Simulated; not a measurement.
A relaxed cell of InSbAs2 is given with its symmetry left out. The cell was found from a structure generator's guess, not taken from experiment.

The calculation used an electronic-structure code, DFT PBE+D3(BJ), scalar-relativistic, plane waves, PAW. Cutoff 420 eV, Γ-centred mesh, Gaussian smearing, no spin polarisation.

```
In Sb As
1.0
     4.14349    0.00000    0.00000
    -2.07174    3.58837    0.00000
     0.00000    0.00000   15.30530
In Sb As
2 2 4
Direct
  0.33333 0.66667 0.06777
  0.66667 0.33333 0.93223
  0.00000 0.00000 0.38217
  0.00000 0.00000 0.61783
  0.33333 0.66667 0.86339
  0.66667 0.33333 0.13661
  0.33333 0.66667 0.29155
  0.66667 0.33333 0.70845
```

Formation energies are uncorrected and refer to the elements' standard structures at the same level.

Q: What space group does it have?

A: P-3m1 (No. 164). Conventional cell: a = 4.143 Å, c = 15.305 Å. Around In lie 3 As at 2.61 Å, 1 As at 3.13 Å, 3 In at 3.17 Å and 1 As at 3.42 Å; around Sb lie 3 As at 2.77 Å; As on its first site is surrounded by 3 In at 2.61 Å, 1 In at 3.13 Å and 3 As at 3.37 Å; As on its second site is surrounded by 3 Sb at 2.77 Å, 3 As at 3.37 Å and 1 In at 3.42 Å.

Q: How far does it lie from the elements in energy?

A: +0.13 eV/atom. It can't be a ground state, since the elements alone are lower.

Q: Is it a metal?

A: Yes, bands cross the Fermi level on the 12×12×4 mesh.

The last run used a 12×12×4 mesh (in the run's order of axes) for its 8-atom cell and Gaussian smearing of 0.10 eV. These runs have no spin–orbit coupling, which can matter for Sb. A structure relaxed within its symmetry needn't be a true minimum.

Wall times with 8 atoms in the input, where recorded: PBE+D3(BJ) single point, 16 s; PBE+D3(BJ) cell relaxation (2 runs), 2.7 to 12 min each. They ran on one thread of Intel Xeon at 2.5 GHz (Skylake/Cascade Lake). Launch command: `dft run input.yaml --threads 1 --pin off --max-ram 2560MiB --backend cpu --events-out ev --progress --plain --runs-dir out`. Each time covers all that its run computed. The hosts were shared, so the times are rough. The program was a development build.
